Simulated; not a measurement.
Li2O:
```cif
data_Li2O
_chemical_formula_sum 'O1 Li2'
_space_group_name_H-M_alt 'P 1'
_space_group_IT_number 1
_cell_length_a 3.27090
_cell_length_b 3.27090
_cell_length_c 3.27090
_cell_angle_alpha 60.000
_cell_angle_beta 60.000
_cell_angle_gamma 60.000
loop_
_space_group_symop_operation_xyz
  'x, y, z'
loop_
_atom_site_label
_atom_site_type_symbol
_atom_site_fract_x
_atom_site_fract_y
_atom_site_fract_z
_atom_site_occupancy
O1 O 0.00000 0.00000 0.00000 1
Li1 Li 0.75000 0.75000 0.75000 1
Li2 Li 0.25000 0.25000 0.25000 1
```

Relaxed with PBE. Independent-particle spectrum: no excitons, no local fields, no scissors shift; 0.1 eV broadening; ε₁ of the summed bands alone.

Task: Tabulate the dielectric function from DFT-PBE with PAW potentials.

Result: 

| E (eV) | ε₁ xx | ε₂ xx |
|---|---|---|
| 0.0 | 2.87 | 0.00 |
| 0.4 | 2.88 | 0.00 |
| 0.8 | 2.89 | 0.00 |
| 1.2 | 2.91 | 0.00 |
| 1.6 | 2.94 | 0.00 |
| 2.0 | 2.98 | 0.00 |
| 2.4 | 3.02 | 0.00 |
| 2.8 | 3.09 | 0.00 |
| 3.2 | 3.17 | 0.00 |
| 3.6 | 3.27 | 0.00 |
| 4.0 | 3.41 | 0.00 |
| 4.4 | 3.59 | 0.00 |
| 4.8 | 3.87 | 0.00 |
| 5.2 | 4.44 | 0.07 |
| 5.6 | 4.72 | 0.69 |
| 6.0 | 5.02 | 0.99 |
| 6.4 | 6.28 | 1.88 |
| 6.8 | 5.60 | 4.92 |
| 7.2 | 2.92 | 4.62 |
| 7.6 | 2.13 | 4.10 |
| 8.0 | 1.70 | 3.79 |
| 8.4 | 1.34 | 4.16 |
| 8.8 | -0.51 | 2.96 |
| 9.2 | -0.83 | 1.15 |
| 9.6 | 0.78 | 0.18 |
| 10.0 | 1.78 | 0.10 |
| 10.4 | 3.04 | 0.47 |
| 10.8 | 3.41 | 2.65 |
| 11.2 | 2.14 | 2.65 |
| 11.6 | 1.88 | 2.34 |
| 12.0 | 2.00 | 2.83 |

Task: From ε at 6.7 eV (xx: 6.12 + 4.02i), find n, k, the normal reflectivity and the absorption coefficient.

Result: n = 2.59, k = 0.775, R = 23 %, α = 2kE/ħc = 530000 cm⁻¹.

With all bands, ε∞ without local fields is 2.99. DFPT, with local fields, gives 2.92.

Space group Fm-3m (anti-fluorite). The PBE relaxation kept the symmetry of its start; phonons on a q-mesh show no instability. The volume moved by -18 % from the start of the relaxation. The volume fell by over 15 % from the filed cell, which may lack light atoms or belong to other conditions.

Potentials: the later of the program's two PAW sets.
